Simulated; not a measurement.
# fluorite-structured TmSe2

Computed with an electronic-structure code (plane waves, PAW, 420 eV cutoff): PBE, scalar-relativistic, collinear spin, Γ-centred 8×8×8 mesh, 0.05 eV Gaussian smearing; PAW files: the program's generated set soft_2.

```xyz
3
Lattice="0.0000 3.4094 3.4094 3.4094 0.0000 3.4094 3.4094 3.4094 0.0000" Properties=species:S:1:pos:R:3 pbc="T T T"
Tm    0.0000    0.0000    0.0000
Se    1.7047    1.7047    1.7047
Se    5.1140    5.1140    5.1140
```

The structure was built from a prototype; whether the compound forms in it isn't claimed.

Magnetic state: ferromagnetic, site spin moments Tm 1.51 μB.

Q: Which orbitals carry the states at the Fermi level, and how many states are there?

A: Within 0.1 eV of it: Tm 4f 58 %, Se 4p 36 % (shares among the projected shells; no valence p shell of Tm is among them). The density of states at the Fermi level is about 7.8 states/eV per cell, averaged over 0.3 eV.

Density of states (tetrahedra, averaged over 0.5 eV; states/eV per cell of 3 atoms; energy in eV from the Fermi level):

| E (eV) | DOS |
| --- | --- |
| -4.60 | 0.1 |
| -4.10 | 1.0 |
| -3.60 | 1.6 |
| -3.10 | 4.7 |
| -2.60 | 3.7 |
| -2.10 | 4.9 |
| -1.60 | 8.6 |
| -1.10 | 6.4 |
| -0.60 | 9.3 |
| -0.10 | 8.4 |
| 0.40 | 2.4 |
| 0.90 | 0.8 |
| 1.40 | 0.1 |
| 1.90 | 0.0 |
| 2.40 | 0.1 |
| 2.90 | 0.5 |
| 3.40 | 1.7 |
| 3.90 | 3.6 |
| 4.40 | 2.2 |
| 4.90 | 1.8 |

Without a U the open 4f shell is pinned at the Fermi level, an artefact: in the real crystal it splits into occupied and empty levels away from it, and its large orbital moment is missing here. Scalar-relativistic only: spin–orbit splittings of the heavy atoms' levels are missing. The run wasn't fully tested for a lower electronic state. Site moments are of spin, integrated over atomic spheres. Only parallel moments were tried, so the real magnetic order may be another.

The open shells may stand above their lowest state, and forces and pressures are less sure for it.

Cost: the run behind this (3 atoms in its input, 3 SCF iterations) needed 72 s of wall time on 2 threads of Arm Neoverse V2, with a peak memory of 1.2 GiB. The command was `dft run input.yaml --threads 2 --pin off --max-ram 2662MiB --backend cpu --events-out ev --progress --plain --runs-dir out`. The host was shared, and the program was a development build.
